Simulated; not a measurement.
An input:

Input:
```yaml
crystal:
  lattice:
    - [6.7114449529, 0.0, 0.0]
    - [0.0, 15.6756916107, 0.0]
    - [0.0, 0.0, 4.0870865441]
  atoms:
    - { symbol: La, position: [0.2713156399, 0.8443664704, 0.0] }
    - { symbol: La, position: [0.7286843601, 0.1556335296, 0.0] }
    - { symbol: La, position: [0.7713156399, 0.6556335296, 0.5] }
    - { symbol: La, position: [0.2286843601, 0.3443664704, 0.5] }
    - { symbol: La, position: [0.7200518418, 0.9350528266, 0.5] }
    - { symbol: La, position: [0.2799481582, 0.0649471734, 0.5] }
    - { symbol: La, position: [0.2200518418, 0.5649471734, 0.0] }
    - { symbol: La, position: [0.7799481582, 0.4350528266, 0.0] }
    - { symbol: S, position: [0.2120557272, 0.7014079214, 0.5] }
    - { symbol: S, position: [0.7879442728, 0.2985920786, 0.5] }
    - { symbol: S, position: [0.7120557272, 0.7985920786, 0.0] }
    - { symbol: S, position: [0.2879442728, 0.2014079214, 0.0] }
    - { symbol: S, position: [0.0, 0.0, 0.0] }
    - { symbol: S, position: [0.5, 0.5, 0.5] }
    - { symbol: N, position: [0.8729586157, 0.5831502482, 0.0] }
    - { symbol: N, position: [0.1270413843, 0.4168497518, 0.0] }
    - { symbol: N, position: [0.3729586157, 0.9168497518, 0.5] }
    - { symbol: N, position: [0.6270413843, 0.0831502482, 0.5] }
kpoints:
  mp_grid: { grid: [4, 2, 7] }
hamiltonian:
  xc: r2scan
  pseudopotentials: { kind: paw }
scf:
  occupations: { method: gaussian, width: 0.01 }
relax:
  f_tol: 0.01
  max_steps: 60
  cell: { stress_tol: 0.008 }
output: { eigenvalues: true }
```

Question: How many symmetry operations and irreducible k-points will the run report?

Answer: 8 operations, 24 of 56 k-points.

Question: With a cutoff of 500 eV, how many plane waves at Γ?

Answer: 10963.

It took about 15 core-minutes (a rough figure) on shared server cores.

Space group Pnnm. The workflow started from a Materials Project entry (that database holds measured and hypothetical structures alike); the Crystallography Open Database copy checked does not list it. Whether it is the stable phase at ambient conditions was not checked. The r²SCAN relaxation kept the symmetry of its start; its stability against distortions is not shown here. Scalar-relativistic: spin–orbit coupling is off unless named, which matters more the heavier the elements.

Potentials: the later of the program's two PAW sets.

The program is a plane-wave DFT code.
